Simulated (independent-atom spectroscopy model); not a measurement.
Electron backscattering and penetration of SrTiO₃

Material: SrTiO₃, density 5.12 g/cm³ (nominal value). Monte Carlo simulation with 6000 electron tracks, free-atom Dirac elastic cross sections and the Joy-Luo stopping power; no straggling, secondaries or channelling.

Beam tilt 70° from the normal.

```tsv
beam (keV)	backscatter coefficient	mean exit energy / beam energy	depth holding 99 % of tracks (nm)	median deposition depth (nm)	radius holding 90 % of exits (nm)
7	0.55	0.78	260	62	180
10	0.54	0.79	470	120	320
20	0.55	0.80	1500	390	1000
```

Run: 0.85 s of CPU time on 1 thread of Intel(R) Xeon(R) Processor @ 2.60GHz (shared host), peak memory 0.87 GiB.
